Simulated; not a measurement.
MgTl:
```cif
data_MgTl
_chemical_formula_sum 'Mg1 Tl1'
_space_group_name_H-M_alt 'Pm-3m'
_space_group_IT_number 221
_space_group_name_Hall '-P 4 2 3'
_cell_length_a 3.62341
_cell_length_b 3.62341
_cell_length_c 3.62341
_cell_angle_alpha 90.000
_cell_angle_beta 90.000
_cell_angle_gamma 90.000
loop_
_atom_site_label
_atom_site_type_symbol
_atom_site_symmetry_multiplicity
_atom_site_Wyckoff_symbol
_atom_site_fract_x
_atom_site_fract_y
_atom_site_fract_z
_atom_site_occupancy
Mg1 Mg 1 a 0.00000 0.00000 0.00000 1
Tl1 Tl 1 b 0.50000 0.50000 0.50000 1
```

Relaxed with PBEsol.

Decompose the optical modes at the zone centre into irreducible representations, and say which are infrared and Raman allowed.

Point group m-3m: Γ_opt = T1u. Infrared: T1u. Raman: none.

Assign frequencies (DFPT, the unnamed program at the PBEsol level (PAW)).

T1u 149 cm⁻¹.

The workflow started from an entry of the Crystallography Open Database (COD). Whether it is the stable phase at ambient conditions was not checked. The PBEsol relaxation kept the symmetry of its start; of distortions, only those at the zone centre were tested. As this level gives no gap, phonon frequencies hold no LO–TO term and depend on the k-mesh and smearing (Fermi–Dirac, 0.1 eV here). Spin–orbit coupling is left out wherever it is not named.

Potentials: the later of the program's two PAW sets.
